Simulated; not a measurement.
According to r²SCAN (plane waves, PAW), Li3Bi in the cubic phase (Fm-3m; Li on 8c, Li on 4b, Bi on 4a) relaxes to a = 6.701 Å. Against the elements it lies at -0.62 eV/atom, with no fitted shifts.

The Kohn–Sham gap is 0.76 eV (indirect). The valence maximum lies on the K–Γ line, 81 % of the way from K and the conduction minimum at X (3 equivalent valleys). HSE06 on the same cell gives 0.80 eV. Gap from r²SCAN with spin–orbit coupling: 0.20 eV. Electrons at the band edge weigh 0.26, 0.26, 0.68 mₑ (principal values). The hole mass is 0.11, 0.34, 3.0 mₑ (principal values).

An equation-of-state fit gives a bulk modulus of 29.7 GPa. Bader charges are Li +0.86 to +0.87, Bi -2.59 e.

The workflow started from a Materials Project entry (that database holds measured and hypothetical structures alike); the Crystallography Open Database copy checked does not list it. With Li and Bi taken as one species the cell has the higher symmetry Im-3m, so it may be an ordered model of a mixed-site phase. Whether it is the stable phase at ambient conditions was not checked. The r²SCAN relaxation kept the symmetry of its start; its stability against distortions is not shown here. The references are the lowest solids computed at this level, not always the standard phases. Spin–orbit coupling is left out wherever it is not named.

Potentials: the later of the program's two PAW sets.
